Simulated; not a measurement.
The cell whose phonons are given is a generated cell of Ti2AlC: the first start was made by placing the elements on the sites of a structure type, and the end was not matched to a known phase here, so it may be hypothetical.

Phonons of a relaxed structure of Ti2AlC by density-functional perturbation theory (low response-accuracy setting, no LO–TO term) at Γ and zone-boundary points with q components 0 or ½ of the primitive reciprocal vectors. Level of theory: PBE (plane waves to 420 eV, PAW, scalar-relativistic). Γ-centred k-mesh 12×12×14, Fermi–Dirac smearing 0.05 eV. The values are rounded to 5 cm⁻¹; in metals and narrow-gap cells they move by 10 % and more with mesh and smearing.

```xyz
4
Lattice="4.1849 0.0000 0.0000 0.0000 4.1849 0.0000 0.0000 0.0000 3.6657" Properties=species:S:1:pos:R:3 pbc="T T T"
Ti     0.0000     2.0925     1.8328
Ti     2.0925     0.0000     1.8328
Al     2.0925     2.0925     0.0000
C      0.0000     0.0000     1.8328
```

Space group P4/mmm (No. 123), AFLOW prototype ABC2_tP4_123_d_a_f (as in CaCuO2).

Problem. Are there soft modes? Where, and how strong?

Solution. It is dynamically unstable: imaginary modes at Γ (45i cm⁻¹), Z (0, 0, ½) (150i cm⁻¹).

Problem. Give the phonon wavenumbers.

Solution. 
```tsv
q	wavenumbers (cm⁻¹; i marks imaginary)
Γ	45i, 0 (×3), 190 (×2), 240, 325 (×2), 340, 510 (×2)
X (½, 0, 0)	80, 130, 140, 150, 220, 225, 230, 305 (×2), 315, 485, 575
M (½, ½, 0)	160, 170 (×2), 225, 235 (×2), 270, 275, 290, 355, 565 (×2)
Z (0, 0, ½)	150i, 120 (×2), 130, 195, 240 (×2), 270 (×2), 300, 510 (×2)
```

Problem. The atoms are displaced along the most unstable mode at Z (0, 0, ½) (largest move 0.15 Å) and cell and atoms are relaxed. What results?

Solution. The pattern moves Ti by 0.35, Al by 0.00, C by 1.00 (largest amplitude of each element, relative to the largest of all) and lowers the symmetry to P4/mmm (No. 123) in a cell of 8 atoms. On relaxation it does not return to the parent: it keeps the doubled cell and stays distorted, with Ti at z = 0.243 and 0.757 of the doubled c axis, in P4/mmm (No. 123); volume +0.2 %.

Problem. The atoms are displaced along the most unstable mode at Γ (largest move 0.15 Å) and cell and atoms are relaxed. What results?

Solution. The pattern moves Ti by 1.00, Al by 0.00, C by 0.00 (largest amplitude of each element, relative to the largest of all) and lowers the symmetry to P-4m2 (No. 115) in a cell of 4 atoms. On relaxation it ends in P-4m2 (No. 115), which differs from the parent in cell or symmetry but not in energy within the accuracy of the k-meshes; volume 0.0 %.

```cif
data_CAlTi2
_chemical_formula_sum 'Ti2 Al1 C1'
_space_group_name_H-M_alt 'P-4m2'
_space_group_IT_number 115
_space_group_name_Hall 'P -4 -2'
_cell_length_a 4.18308
_cell_length_b 4.18308
_cell_length_c 3.67017
_cell_angle_alpha 90.000
_cell_angle_beta 90.000
_cell_angle_gamma 90.000
loop_
_atom_site_label
_atom_site_type_symbol
_atom_site_symmetry_multiplicity
_atom_site_Wyckoff_symbol
_atom_site_fract_x
_atom_site_fract_y
_atom_site_fract_z
_atom_site_occupancy
Ti1 Ti 2 g 0.00000 0.50000 0.48608 1
Al1 Al 1 b 0.50000 0.50000 0.00000 1
C1 C 1 d 0.00000 0.00000 0.50000 1
```

No spin polarisation in the result.
